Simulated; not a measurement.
Q: Each is relaxed and computed with r²SCAN (plane waves, PAW). Which is the only metal?
A) AlCuGeSe4, I-4 (Al on 2c, Cu on 2a, Ge on 2b, Se on 8g)
B) Sc2AlC, P6_3/mmc (Sc on 4f, Al on 2d, C on 2a)
C) AlN, Pm-3n (Al on 6c, N on 6d)
D) SiC, Pm-3n (Si on 6c, C on 6d)

A: B, Sc2AlC, P6_3/mmc (Sc on 4f, Al on 2d, C on 2a). Sc2AlC: metal; AlN: gap 3.01 eV (direct); SiC: gap 2.10 eV (indirect); AlCuGeSe4: gap 1.34 eV (indirect). Typed or built starts, not in the databases checked: AlN, Pm-3n (Al on 6c, N on 6d); SiC, Pm-3n (Si on 6c, C on 6d). Not the usual ambient phase: AlN, Pm-3n (Al on 6c, N on 6d); SiC, Pm-3n (Si on 6c, C on 6d). Standing as an ambient phase not checked: Sc2AlC, P6_3/mmc (Sc on 4f, Al on 2d, C on 2a); AlCuGeSe4, I-4 (Al on 2c, Cu on 2a, Ge on 2b, Se on 8g). All cells were relaxed under the symmetry of their starts (and spin orders); stability against distortions was not tested throughout. Rows with no word on spin ran without spin polarisation. Spin–orbit coupling is left out wherever it is not named.

Potentials: the later of the program's two PAW sets.
